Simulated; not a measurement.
Co (fcc (Cu type), Fm-3m) under volume change, plane-wave PAW LDA, scaled uniformly.

```
V (Å³/atom)  E − E(relaxed) (meV/atom)  P (GPa)
-----------  -------------------------  -------
9.156                             74.8    28.15
9.458                             31.6    17.80
9.760                              7.4     8.10
10.062                             0.0     0.00
10.364                             6.8    -7.17
10.666                            26.5   -13.58
10.967                            57.4   -19.00
```

Task: What does a third-order Birch–Murnaghan fit give for V₀, B₀ and B′?

Result: V₀ = 10.06 Å³/atom, B₀ = 256 GPa, B′ = 3.3.

This is a known high-temperature phase of the composition, computed here at zero pressure and temperature. Symmetry was held in the LDA relaxation; its stability against distortions is not shown here. Magnetic state: ferromagnetic, chosen from 3 collinear starts compared on coarse meshes (ties went to the first, and starts can fall back to one state), not a proven ground state.

Potentials: the later of the program's two PAW sets.
